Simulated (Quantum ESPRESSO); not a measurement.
**Rb₃InCl₆ (changed cell): field gradients at the nuclei**

```yaml
crystal:
  lattice:
    - [0.00000, 5.50907, 5.67601]
    - [5.50907, 0.00000, 5.67601]
    - [5.50907, 5.50907, 0.00000]
  atoms:
    - { symbol: Rb, position: [0.75000, 0.75000, 0.75000] }
    - { symbol: Rb, position: [0.25000, 0.25000, 0.25000] }
    - { symbol: Rb, position: [0.50000, 0.50000, 0.50000] }
    - { symbol: In, position: [0.00000, 0.00000, 0.00000] }
    - { symbol: Cl, position: [0.77243, 0.22757, 0.22757] }
    - { symbol: Cl, position: [0.22757, 0.77243, 0.77243] }
    - { symbol: Cl, position: [0.22757, 0.77243, 0.22757] }
    - { symbol: Cl, position: [0.77243, 0.22757, 0.77243] }
    - { symbol: Cl, position: [0.22578, 0.22578, 0.77422] }
    - { symbol: Cl, position: [0.77422, 0.77422, 0.22578] }
```
The cell was made here from a computed Materials Project entry: strained by +2 % along the cube axis and by -1 % across it, atoms relaxed (PBE without dispersion, pw.x of a modified build of Quantum ESPRESSO, symmetry kept). The parent is Rb3InCl6 in Fm-3m; whether this form has been observed was not checked. Stability against distortions was not tested.

Convention: |Vzz| is the largest principal value, η_Q = (Vxx − Vyy)/Vzz, |C_Q| = |eQVzz/h|. Cores are frozen. Against all-electron runs on small test molecules, this scheme's |Vzz| missed by −17 % on In, −3 to −9 % on Cl. Rb had no test against all-electron runs. Spin–orbit coupling is left out, a limit on In.

Quadrupole moments taken as inputs (sizes, barn, from the tables of PySCF and pymatgen): ⁸⁵Rb 0.276, ¹¹⁵In 0.77, ³⁵Cl 0.0817.

Task: What do the calculations give at each independent site (field gradients by a PBE PAW density (pw.x of Quantum ESPRESSO, JTH datasets) with the all-electron reconstruction of Petrilli and co-workers, 25 Ha, k-mesh 4×4×4 through Γ)?

Result: 
| site | site symmetry | Vzz (10²¹ V/m²) | η_Q | ∣C_Q∣ (MHz) |
|---|---|---|---|---|
| Rb1 (atoms 1, 2) | -4m2 | under 0.2 | – | under 1.3 (⁸⁵Rb) |
| Rb2 (atom 3) | 4/mmm | 1.38 | 0.00 | 9.24 (⁸⁵Rb) |
| In (atom 4) | 4/mmm | 2.90 | 0.00 | 54.1 (¹¹⁵In) |
| Cl1 (atoms 5, 6, 7, 8) | m2m | 10.79 | 0.04 | 21.3 (³⁵Cl) |
| Cl2 (atoms 9, 10) | 4mm | 10.06 | 0.00 | 19.9 (³⁵Cl) |
